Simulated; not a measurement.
# Relaxation of NaPt

Computed with an electronic-structure code, DFT PBE, scalar-relativistic, plane waves, PAW. (420 eV cutoff, 18×18×8 k-mesh, Gaussian smearing of 0.10 eV, no spin polarisation)

What was changed in AgPt: Ag → Na on all its sites, cell and atoms relaxed.

Spin–orbit coupling is left out, which can shift energies with elements as heavy as these.

Command:

```bash
dft run input.yaml --threads 1 --pin off --max-ram 1331MiB --backend cpu --events-out ev --progress --plain --runs-dir out
```

Input:

```yaml
crystal:
  lattice:
    - [2.9459284419, 0.0, 0.0]
    - [-1.4729642209, 2.5512488684, 0.0]
    - [0.0, 0.0, 5.0814902756]
  atoms:
    - { symbol: Na, position: [0.0, 0.0, 0.5] }
    - { symbol: Pt, position: [0.6666666667, 0.3333333333, 0.0] }
basis:
  ecutwfc: 420
kpoints:
  mp_grid: { grid: [18, 18, 8] }
hamiltonian:
  xc: pbe
scf:
  occupations: { method: gaussian, width: 0.1 }
output:
  forces: true
  stress: true
  eigenvalues: true
relax:
  adjacent_minimum: "off"
  f_tol: 0.01
  max_steps: 60
  cell: { stress_tol: 0.1 }
```

F is the free energy. Steps run on the plane waves of an earlier cell, but the last one, and at times one on the way, on a freshly chosen basis, so a repeated geometry can differ a little in energy.

Steps:

| step | F − F(1) (eV) | largest force component (eV/Å) | V (Å³/atom) | P (GPa) |
| --- | --- | --- | --- | --- |
| 1 | 0.0000 | 0.000 | 19.096 | -7.56 |
| 2 | -0.0986 | 0.000 | 16.590 | 3.02 |
| 3 | -0.1071 | 0.000 | 17.236 | -0.71 |
| 4 | -0.1078 | 0.000 | 17.113 | -0.05 |
| 5 | -0.1068 | 0.000 | 17.113 | -0.03 |

Relaxed structure:

```xyz
2
Lattice="2.8333 0.0000 0.0000 -1.4167 2.4537 0.0000 0.0000 0.0000 4.9229" Properties=species:S:1:pos:R:3 pbc="T T T"
Na    0.0000    0.0000    2.4614
Pt    1.4167    0.8179    0.0000
```

The structure is hexagonal, space group P-6m2 (No. 187). Conventional cell: a = 2.833 Å, b = 2.833 Å, c = 4.923 Å, α = 90.00°, β = 90.00°, γ = 120.00°. Na (site symmetry -6m2) has 6 Na at 2.83 Å and 6 Pt at 2.96 Å as nearest neighbours. Pt (site symmetry -6m2) is surrounded by 6 Pt at 2.83 Å and 6 Na at 2.96 Å.

The run converged. The run took of the order of 23 core-seconds.